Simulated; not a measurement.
## CoIr (P-6m2): spiral energies by the generalised Bloch theorem

The geometry is a structure from the Materials Project, held fixed and not relaxed.

Functional, mesh and filling: PBE, 18×18×8 k mesh, Fermi–Dirac smearing of 0.05 eV. PAW means the program on its default frozen-core files. Site moments are integrated in spheres about the atoms.

The first input and its command:

```yaml
crystal:
  lattice:
    - [2.6746398389, 0.0, 0.0]
    - [-1.3373199195, 2.3163060465, 0.0]
    - [0.0, 0.0, 4.102521]
  atoms:
    - { symbol: Co, position: [0.0, 0.0, 0.0], spin: 1.6, spin_axis: [1.0, 0.0, 0.0] }
    - { symbol: Ir, position: [0.6666666667, 0.3333333333, 0.5], spin: 0.3, spin_axis: [1.0, 0.0, 0.0] }
magnetization:
  noncollinear: true
  spin_spiral: { q: [0.0, 0.0, 0.0] }
kpoints:
  mp_grid: { grid: [18, 18, 8] }
scf:
  occupations: { method: fermi_dirac, width: 0.05 }
  lower_state_search: "off"
hamiltonian:
  xc: pbe
  pseudopotentials: { kind: paw }
output:
  eigenvalues: false
```

Command: `dft run input.yaml --threads 2 --pin off --max-ram 5120MiB --backend cpu --events-out ev --progress --plain --runs-dir out`

The input for «spiral at 0.833 of the way from Γ to K» by PAW differs from it in these lines, output keys apart:

```diff
-  spin_spiral: { q: [0.0, 0.0, 0.0] }
+  spin_spiral: { q: [0.2777777778, 0.2777777778, 0.0] }
-  mp_grid: { grid: [18, 18, 8] }
+  mp_grid: { grid: [18, 18, 8], shift: [0.5, 0.5, 0.0] }
```

Flat spirals without spin–orbit coupling: moments start in the xy plane and turn about z by q·R from cell to cell, and their directions inside a cell are free. q runs from Γ to K = (0.333, 0.333, 0.000) in reciprocal cell vectors. Energies count from each method's run at q = 0. Each q is a vector of the k mesh, and the mesh is shifted by q/2 where needed, so that both spin components are sampled on the same points as at q = 0. In the program a GGA is taken by the program's default for non-collinear spins.

Where along the line is the energy lowest?

q = 0 is the lowest point of the line, so the state at q = 0 is stable against these spirals.
```tsv
fraction of Γ–K	|q| (1/Å)	ΔF PAW (meV/cell)	largest moment, PAW (μB)
0.000	0.000	0.0	1.59
0.167	0.261	+5.5	1.58
0.333	0.522	+27.4	1.50
0.500	0.783	+58.6	1.34
0.667	1.044	+80.9	1.14
0.833	1.305	+88.2	1.08
1.000	1.566	+91.4	1.06
```

A further pair of PAW runs: spiral at 0.5 of the way from Γ to K, mesh halved and not shifted, against the same at q = 0. What is the energy difference?

+41.6 meV/cell, with a largest moment of 1.28 μB. The halved mesh isn't converged.

The runs typed with the search for lower states off end where their start leads. Spin–orbit coupling is left out although heavy atoms are present. These are results for the start and cell typed. The real compound can order otherwise, in a larger cell, or not at all, since semilocal functionals without spin fluctuations often overstate magnetism; near a collapse of the moment, mesh and smearing move it by tens of per cent.

Timing: 9 timed runs behind this (inputs of 2 atoms) took 13 s to 5 min of wall time each (median 4 min), on 2 threads of Arm Neoverse V2. The hosts were shared, and the program was a development build.
